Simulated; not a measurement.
## Al3In2N5 and its competing phases

Level of theory: DFT PBE, scalar-relativistic, plane waves, PAW. Settings: cutoff 420 eV, Γ-centred meshes spaced at most about 0.3 Å⁻¹ (2π included), Gaussian smearing. No spin polarisation.

Energies over the elements count from the elements' standard structures at the same level (N₂ as a molecule), with no fitted energy shifts.

All energies are static (0 K, no zero-point motion).

The competitors are the elements and 5 reference phases of this chemical system (from databases or known types: Al2InN3, AlIn2N3, AlInN2, AlN, InN), relaxed at the same level; other known phases may be missing.

The candidate was reached from: Al and In ordered on rock salt sites.

```cif
data_structure
_symmetry_space_group_name_H-M 'P 1'
_symmetry_Int_Tables_number 1
_cell_length_a 12.7860
_cell_length_b 12.7860
_cell_length_c 12.7860
_cell_angle_alpha 13.734
_cell_angle_beta 13.734
_cell_angle_gamma 13.734
_cell_volume 102.52
loop_
_atom_site_label
_atom_site_type_symbol
_atom_site_fract_x
_atom_site_fract_y
_atom_site_fract_z
_atom_site_occupancy
Al1 Al 0.00000 0.00000 0.00000 1
Al2 Al 0.19739 0.19739 0.19739 1
Al3 Al 0.80261 0.80261 0.80261 1
In1 In 0.40134 0.40134 0.40134 1
In2 In 0.59866 0.59866 0.59866 1
N1 N 0.10679 0.10679 0.10679 1
N2 N 0.69594 0.69594 0.69594 1
N3 N 0.30406 0.30406 0.30406 1
N4 N 0.89321 0.89321 0.89321 1
N5 N 0.50000 0.50000 0.50000 1
```

**Question.** Where does it stand against these competitors?

**Answer.** Not stable. Its formation energy is -0.434 eV/atom. The lowest competing mixture at this composition is this:

```
 phase       space group   source  share of atoms  ΔE_f (eV/atom)
    In                 -  element          0.2000         -0.0017
N₂ gas                 -  element          0.2000           0.000
   AlN  P6_3mc (No. 186)      COD          0.6000          -1.368
```

The lowest database cell of In (-0.0017) lies slightly below the reference, hence the non-zero entry.

The mixture lies at -0.821 eV/atom, and the candidate lies 0.39 eV/atom above it. The candidate matches no cell in the subsets of the Crystallography Open Database and the Materials Project at hand. Such a cell could exist only far from equilibrium.
